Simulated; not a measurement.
A run. Input:

Input:
```yaml
crystal:
  lattice:
    - [4.7584920532, 0.0, 0.0]
    - [0.0, 4.7584920532, 0.0]
    - [0.0, 0.0, 3.2001477965]
  atoms:
    - { symbol: Sn, position: [0.5, 0.5, 0.5] }
    - { symbol: Sn, position: [0.0, 0.0, 0.0] }
    - { symbol: O, position: [0.1940974947, 0.8059025053, 0.5] }
    - { symbol: O, position: [0.8059025053, 0.1940974947, 0.5] }
    - { symbol: O, position: [0.6940974947, 0.6940974947, 0.0] }
    - { symbol: O, position: [0.3059025053, 0.3059025053, 0.0] }
kpoints:
  mp_grid: { grid: [6, 6, 9] }
  band_path:
    path:
      - [[0.0, 0.0, 0.0], [0.0, 0.5, 0.0], [0.5, 0.5, 0.0], [0.0, 0.0, 0.0], [0.0, 0.0, 0.5], [0.0, 0.5, 0.5], [0.5, 0.5, 0.5], [0.0, 0.0, 0.5]]  # Γ-X-M-Γ-Z-R-A-Z
      - [[0.0, 0.5, 0.0], [0.0, 0.5, 0.5]]  # X-R
      - [[0.5, 0.5, 0.0], [0.5, 0.5, 0.5]]  # M-A
      - [VBM, CBM]
    npoints: 12
hamiltonian:
  xc: r2scan
  pseudopotentials: { paw: { folder: ./paw }, kind: paw }
scf:
  n_extra_bands: 12
  convergence: { dr2_threshold: 0.0000000001 }
  occupations: { method: fixed }
checkpoint: { write: static.run }
output:
  forces: true
  stress: true
  eigenvalues: true
  cutoff_correction: 700 eV
  dos:
    e_range: [-15.0, 12.0]
    de: 0.05
    nscf_kmesh: { grid: [9, 9, 13] }
    projected: { site_lists: { cell: [O, Sn] } }
```

Output (shortened):

```
Pseudopotential: Sn, paw, valence charge 14
Pseudopotential: O, paw, valence charge 6
Functional definition: r2SCAN
Crystal: 6 atoms, lattice volume = 72.462 Å³
Basis set: ecut = 500 eV, 1851 PW (Γ), exchange–correlation on 144×144×96 points (64 copies of the dense FFT grid, shifted against one another)
Bands: 38, of which v1, the nominal top of the filled ones, is band 26 counted from 1 (25 counted from 0)
Symmetry: 16 space group operations
Space group: P42/mnm (ITA 136), of the structure as read, at distance tolerance 4.2e-5 Å
k-points: 50 of 324
SCF iter   1: F=—  HF=-14352.796934 eV  |F-HF|=—  |Δ(HF+E_count)|=         —  Δρ=8.32e-2  dr2=3.99e0  dr2_τ=5.12e-1  ethr=3.10e-3  ⟨swp⟩=4.0  Hψ=7524  notcnv=0  defer=495
preconditioner: auto → Resta (q_TF=auto, 2.582 Å⁻¹)
SCF iter   2: F=—  HF=-14352.424290 eV  |F-HF|=—  |Δ(HF+E_count)|=   3.73e-1  Δρ=4.04e-2  dr2=6.02e-1  dr2_τ=6.89e-2  ethr=3.10e-3  ⟨swp⟩=2.0  Hψ=3210  notcnv=0  defer=486
SCF iter   3: F=—  HF=-14352.557631 eV  |F-HF|=—  |Δ(HF+E_count)|=   1.33e-1  Δρ=1.36e-2  dr2=1.04e-1  dr2_τ=7.95e-3  ethr=1.16e-3  ⟨swp⟩=3.0  Hψ=2682  notcnv=0  defer=500
SCF iter   4: F=—  HF=-14352.566185 eV  |F-HF|=—  |Δ(HF+E_count)|=   8.55e-3  Δρ=2.49e-3  dr2=2.12e-3  dr2_τ=3.73e-4  ethr=2.01e-4  ⟨swp⟩=2.2  Hψ=2315  notcnv=0  defer=500
SCF iter   5: F=—  HF=-14352.567340 eV  |F-HF|=—  |Δ(HF+E_count)|=   1.15e-3  Δρ=5.74e-4  dr2=1.19e-4  dr2_τ=1.56e-5  ethr=4.09e-6  ⟨swp⟩=2.1  Hψ=2249  notcnv=0  defer=500
SCF iter   6: F=—  HF=-14352.567428 eV  |F-HF|=—  |Δ(HF+E_count)|=   8.83e-5  Δρ=9.62e-5  dr2=4.70e-6  dr2_τ=5.31e-7  ethr=2.29e-7  ⟨swp⟩=2.1  Hψ=2289  notcnv=0  defer=500
SCF iter   7: F=—  HF=-14352.567429 eV  |F-HF|=—  |Δ(HF+E_count)|=   7.79e-7  Δρ=6.28e-6  dr2=1.67e-8  dr2_τ=1.84e-9  ethr=9.04e-9  ⟨swp⟩=2.1  Hψ=2443  notcnv=0  defer=356
SCF iter   8: F=—  HF=-14352.567429 eV  |F-HF|=—  |Δ(HF+E_count)|=   2.44e-8  Δρ=9.41e-7  dr2=5.92e-10  dr2_τ=4.24e-11  ethr=3.21e-11  ⟨swp⟩=2.1  Hψ=2824  notcnv=0  defer=356
SCF iter   9: F=-14352.567429 eV  HF=-14352.567429 eV  |F-HF|=4.00e-11  |Δ(HF+E_count)|=  1.82e-10  Δρ=2.84e-7  dr2=4.49e-11  dr2_τ=3.03e-12  ethr=1.00e-12  ⟨swp⟩=12.3  Hψ=11876  notcnv=0
SCF 1 converged in 9 iterations: F = -14352.567429 eV  dr2 = 4.49e-11
NSCF: frozen V_eff on 40 k-points
NSCF: frozen V_eff on 40 k-points
NSCF: frozen V_eff on 1 k-points
NSCF: frozen V_eff on 5 k-points
NSCF: frozen V_eff on 5 k-points
NSCF: frozen V_eff on 5 k-points
NSCF: frozen V_eff on 5 k-points
NSCF: frozen V_eff on 5 k-points
NSCF: frozen V_eff on 124 k-points
NSCF: frozen V_eff on 105 k-points
SCF converged after 9 iterations
Free energy (F): -14352.567429 eV
Harris-Foulkes:  -14352.567429 eV  (|F-HF|=4.00e-11)
Internal energy: -14352.567429 eV  (E = F + TS)
E sigma→0 (E₀):  -14352.567429 eV
Estimated correction to a cutoff of 700 eV: -0.015717 eV
Fermi energy:    8.931757 eV
--- Per-component energies (eV) ---
  E_band       = -161.359493
  E_kinetic    = 1021.260715
  E_local      = -3188.301762  (includes V_loc(G=0)·N_el)
  E_nonlocal   = 497.902585
  E_hartree    = 1455.024627
  E_xc         = -512.831479
  E_vxc        = -575.781739  (∫ρ·V_xc dr)
  E_paw        = -9460.286097  (= ΣΔE_a)
  E_vpaw       = -862.588856  (= ΣTr[D̂ρ^β])
  E_aug_tail   = 0.001236  (compensation charges beyond the density's cutoff)
  E_vtau       = 36.098988  (kinetic-family band-sum trace: ∫τ·v_τ [+ j·A + Jᵃ·Aᵃ] dr)
  E_ewald      = -4166.680132
  E_core_change = 1.342878  (= ΣΔE_core)
  E_smearing   =  0.000000  (= −TS)
  E_closure    = 0.000000  (closes the sum)
  Σ components = -14352.567429   (vs F -14352.567429, Δ=0.00e0)
  [band-id]    e_kinetic+e_local+e_nonlocal+2·e_hartree+e_vxc+e_vpaw+e_augmentation_tail+e_vtau = -161.359579   (vs E_band -161.359493, Δ=-8.55e-5)
--- Forces (eV/Å), atoms counted from 1 ---
  atom   1  Sn     0.00000000     0.00000000     0.00000000
  atom   2  Sn     0.00000000     0.00000000     0.00000000
  atom   3  O     -0.00022013     0.00022013     0.00000000
  atom   4  O      0.00022013    -0.00022013     0.00000000
  atom   5  O     -0.00022013    -0.00022013     0.00000000
  atom   6  O      0.00022013     0.00022013     0.00000000
  max |Σ_I F_I| component: 8.67e-19 eV/Å
--- Stress (GPa, compression-positive) ---
        0.003002       0.000000       0.000000
        0.000000       0.003002       0.000000
        0.000000       0.000000       0.000422
  P = ⅓ Tr σ = 0.0021 GPa (0.021 kbar)
--- Band table (eV; the first three rows and the last of 50) ---
  k-point 0: bands = ["-12.7994", "-11.9077", "-11.6101", "-11.5904", "-11.5904", "-11.5400", "-11.4674", "-11.3824", "-11.3484", "-11.3484", "-10.7497", "-9.0904", "-9.0904", "-7.1101", "0.8901", "4.9146", "4.9146", "5.0364", "5.8122", "6.9749", "7.0671", …
  k-point 1: bands = ["-12.7383", "-11.8243", "-11.7401", "-11.7401", "-11.5885", "-11.5565", "-11.4626", "-11.3827", "-11.3655", "-11.3655", "-10.6959", "-8.8651", "-8.8651", "-7.2103", "0.8916", "4.9341", "5.0292", "5.0292", "5.8939", "6.1696", "6.9966", …
  k-point 2: bands = ["-12.5716", "-12.0526", "-12.0526", "-11.6642", "-11.5746", "-11.5297", "-11.4494", "-11.3975", "-11.3975", "-11.3844", "-10.4988", "-8.3639", "-8.3639", "-7.5174", "0.9272", "4.7676", "4.7841", "5.3261", "5.3261", "6.1338", "6.3762", …
  k-point 49: bands = ["-12.5089", "-12.5089", "-12.0231", "-12.0231", "-11.4537", "-11.4537", "-11.4002", "-11.4002", "-11.3698", "-11.3698", "-8.9083", "-8.9083", "-7.6098", "-7.6098", "1.1476", "1.1476", "4.0398", "4.0398", "6.3749", "6.3749", "6.5871", …
```

Cost: roughly 50 core-seconds on shared cores.

Space group P4_2/mnm (rutile). Symmetry was held in the r²SCAN relaxation. Scalar-relativistic: spin–orbit coupling is off unless named, which matters more the heavier the elements.

Potentials: the earlier of the program's two PAW sets. The files were generated under PBE; for other functionals the program regenerates the frozen cores, and for LDA and PBEsol the local potential too.

The program is a plane-wave DFT code.
